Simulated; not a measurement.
Total density of states per atom from the unnamed program at the PBE level (PAW), in 0.25 eV bins, energy from the Fermi level:

```json
[
 {"E (eV)": "-7.85", "states/eV/atom": "0.44"},
 {"E (eV)": "-7.60", "states/eV/atom": "0.47"},
 {"E (eV)": "-7.35", "states/eV/atom": "0.44"},
 {"E (eV)": "-7.10", "states/eV/atom": "0.70"},
 {"E (eV)": "-6.85", "states/eV/atom": "0.98"},
 {"E (eV)": "-6.60", "states/eV/atom": "0.44"},
 {"E (eV)": "-6.35", "states/eV/atom": "0.93"},
 {"E (eV)": "-6.10", "states/eV/atom": "1.20"},
 {"E (eV)": "-5.85", "states/eV/atom": "1.61"},
 {"E (eV)": "-5.60", "states/eV/atom": "0.92"},
 {"E (eV)": "-5.35", "states/eV/atom": "0.40"},
 {"E (eV)": "-5.10", "states/eV/atom": "0.50"},
 {"E (eV)": "-4.85", "states/eV/atom": "0.74"},
 {"E (eV)": "-4.60", "states/eV/atom": "1.02"},
 {"E (eV)": "-4.35", "states/eV/atom": "0.87"},
 {"E (eV)": "-4.10", "states/eV/atom": "0.74"},
 {"E (eV)": "-3.85", "states/eV/atom": "0.63"},
 {"E (eV)": "-3.60", "states/eV/atom": "0.73"},
 {"E (eV)": "-3.35", "states/eV/atom": "0.58"},
 {"E (eV)": "-3.10", "states/eV/atom": "0.28"},
 {"E (eV)": "-2.85", "states/eV/atom": "0.16"},
 {"E (eV)": "-2.60", "states/eV/atom": "0.11"},
 {"E (eV)": "-2.35", "states/eV/atom": "0.09"},
 {"E (eV)": "-2.10", "states/eV/atom": "0.14"},
 {"E (eV)": "-1.85", "states/eV/atom": "0.11"},
 {"E (eV)": "-1.60", "states/eV/atom": "0.22"},
 {"E (eV)": "-1.35", "states/eV/atom": "0.33"},
 {"E (eV)": "-1.10", "states/eV/atom": "0.46"},
 {"E (eV)": "-0.85", "states/eV/atom": "0.63"},
 {"E (eV)": "-0.60", "states/eV/atom": "0.48"},
 {"E (eV)": "-0.35", "states/eV/atom": "0.54"},
 {"E (eV)": "-0.10", "states/eV/atom": "0.46"},
 {"E (eV)": "0.15", "states/eV/atom": "0.42"},
 {"E (eV)": "0.40", "states/eV/atom": "0.42"},
 {"E (eV)": "0.65", "states/eV/atom": "0.28"},
 {"E (eV)": "0.90", "states/eV/atom": "0.36"},
 {"E (eV)": "1.15", "states/eV/atom": "0.43"},
 {"E (eV)": "1.40", "states/eV/atom": "0.92"},
 {"E (eV)": "1.65", "states/eV/atom": "1.39"},
 {"E (eV)": "1.90", "states/eV/atom": "0.60"},
 {"E (eV)": "2.15", "states/eV/atom": "0.85"},
 {"E (eV)": "2.40", "states/eV/atom": "0.93"},
 {"E (eV)": "2.65", "states/eV/atom": "0.79"},
 {"E (eV)": "2.90", "states/eV/atom": "0.80"},
 {"E (eV)": "3.15", "states/eV/atom": "0.17"},
 {"E (eV)": "3.40", "states/eV/atom": "0.19"},
 {"E (eV)": "3.65", "states/eV/atom": "0.23"},
 {"E (eV)": "3.90", "states/eV/atom": "0.33"},
 {"E (eV)": "4.15", "states/eV/atom": "0.64"}
]
```

Which compound is it?
(A) W2CO2, M2XT2 MXene (hcp sites)-type layer
(B) W2CCl2, M2XT2 MXene (hcp sites)-type layer
(C) W2CF2, M2XT2 MXene (hcp sites)-type layer
(D) Ti2CF2, M2XT2 MXene (fcc sites)-type layer

B, W2CCl2, M2XT2 MXene (hcp sites)-type layer

Space group P-3m1 (M2XT2 MXene (hcp sites)-type). The layer was typed in or built on a layer type; whether it exists free-standing was not checked. Symmetry was held in the PBE relaxation; its stability against distortions is not shown here. The run is not spin-polarised. Spin–orbit coupling is left out wherever it is not named.

Potentials: the later of the program's two PAW sets.
